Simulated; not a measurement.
BeS (zinc blende, F-43m), a = 4.8685 Å, b = 4.8685 Å, c = 4.8685 Å, α = 90.00°, β = 90.00°, γ = 90.00°; the cell used has 2 atoms.

Relaxed with r²SCAN.

Question: Decompose the optical modes at the zone centre into irreducible representations, and say which are infrared and Raman allowed.

Answer: Point group -43m: Γ_opt = T2. Infrared: T2. Raman: T2.

Question: Assign frequencies (DFPT, plane-wave PAW r²SCAN; without the LO–TO term).

Answer: T2 564 cm⁻¹.

Symmetry was held in the r²SCAN relaxation; phonons on a q-mesh show no instability.

Potentials: the later of the program's two PAW sets.
